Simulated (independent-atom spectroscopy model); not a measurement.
k-ratios are calculated against notional pure-element standards by Monte Carlo with 8000 tracks; absorption is included, secondary fluorescence is not, and H to Be give no line.

Q: At 20 keV and take-off angle 52.5° a compound of density 7.332 g/cm³ gives the k-ratios Eu Lα 0.356, Sb Lα 0.598. It holds only these elements. What is its simplest formula?

A: The composition follows by iterating the matrix correction: EuSb₂, with mass fractions Eu 38.4 %, Sb 61.6 %. The matrix corrections, mass fraction over k-ratio, are Eu 1.08, Sb 1.03; the escaping fractions of the generated X-rays are Eu 0.88, Sb 0.84.

Run: 0.71 s of CPU time on 1 thread of Intel(R) Xeon(R) Processor @ 2.60GHz (shared host), peak memory 0.87 GiB. The time includes the standards where they had not yet been cached.
